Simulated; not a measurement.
Input:

LuPO$_{4}$:
```xyz
12
Lattice="-3.3982 3.3982 2.9773 3.3982 -3.3982 2.9773 3.3982 3.3982 -2.9773" Properties=species:S:1:pos:R:3 pbc="T T T"
Lu     0.0000     3.3982     1.4887
Lu     0.0000     0.0000     0.0000
P      0.0000     0.0000     2.9773
P      3.3982     0.0000     1.4887
O      0.0000     1.2005     2.0124
O      2.1977     0.0000     0.5237
O      3.3982     2.1977    -0.9649
O      4.5987     0.0000     0.5237
O      3.3982    -1.2005     2.4536
O      2.1977     3.3982     0.9649
O      3.3982     1.2005     2.4536
O      1.2005     0.0000     3.9423
```

This is the r²SCAN-relaxed structure.

Q: All from the unnamed program at the r²SCAN level (PAW), unless another level is named. Predict the Bader charges.

A: Lu +2.31, P +3.89, O -1.55 e.

Space group I4_1/amd. The workflow started from an entry of the Crystallography Open Database (COD, 298 K). Its standing as an ambient phase is unchecked. The cell was relaxed with r²SCAN under the symmetry of its start; whether a distortion lowers the energy is not shown. Spin–orbit coupling is left out wherever it is not named.

Potentials: the later of the program's two PAW sets.
